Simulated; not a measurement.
GaIr3N: computed property card

GaIr$_{3}$N:
```xyz
5
Lattice="4.0463 0.0000 0.0000 0.0000 4.0463 0.0000 0.0000 0.0000 4.0463" Properties=species:S:1:pos:R:3 pbc="T T T"
Ga     0.0000     0.0000     0.0000
Ir     0.0000     2.0231     2.0231
Ir     2.0231     0.0000     2.0231
Ir     2.0231     2.0231     0.0000
N      2.0231     2.0231     2.0231
```

Space group Pm-3m (No. 221), anti-perovskite; conventional cell a = 4.046 Å, b = 4.046 Å, c = 4.046 Å, α = 90.00°, β = 90.00°, γ = 90.00°.

Method: PBEsol in a plane-wave PAW code. Structure relaxed to zero pressure with the same functional. Other levels are named where they apply.

Cell and energy:

```json
{
 "volume_per_atom": "13.25 Å³",
 "density": "16.55 g/cm³",
 "Formation energy from the elements (no fitted shifts)": "0.54 eV/atom"
}
```

Electronic structure:

```json
{
  "electronic_character": "metallic (no gap)",
  "Density of states at the Fermi level": "0.95 states/eV per atom (mean over ±0.08 eV)",
  "Gap with spin–orbit coupling": "none (metallic)"
}
```

Magnetism:

```json
{
 "magnetic_order": "non-magnetic (starting moments vanished)"
}
```

Mechanics:

```json
{
 "Bulk modulus (Birch–Murnaghan fit)": "272 GPa",
 "Pressure derivative B′": "4.9",
 "Elastic constants (relaxed ions, GPa)": "C11 = 375, C12 = 221, C44 = 22.0",
 "mechanical_stability": "stable (all eigenvalues of C positive)",
 "hill_bulk_and_shear_moduli": "273 and 37.4 GPa",
 "Young's modulus": "107 GPa",
 "Poisson's ratio": "0.43",
 "debye_temperature_from_the_elastic_constants": "215 K"
}
```

Phonons:

```json
{
 "highest_zone_centre_frequency": "36.8 meV",
 "zone_centre_stability": "unstable, softest mode 201i cm⁻¹"
}
```

The start of the workflow was typed in or built on a structure type; neither database checked (COD, Materials Project) lists it. Whether it is the stable phase at ambient conditions was not checked. Symmetry was held in the PBEsol relaxation. The workflow began spin-polarised and lost its moments. The volume moved by 17 % from the start of the relaxation. Its formation energy is positive at this level, so the cell may be metastable or incomplete. As this level gives no gap, shear constants depend on the k-mesh and smearing (Fermi–Dirac, 0.1 eV here). As this level gives no gap, phonon frequencies hold no LO–TO term and depend on the k-mesh and smearing (Fermi–Dirac, 0.1 eV here). The references are the lowest solids computed at this level, not always the standard phases (solids in place of the gases). Spin–orbit coupling is left out wherever it is not named.

Potentials: the earlier of the program's two PAW sets. The files were generated under PBE; for other functionals the program regenerates the frozen cores, and for LDA and PBEsol the local potential too.
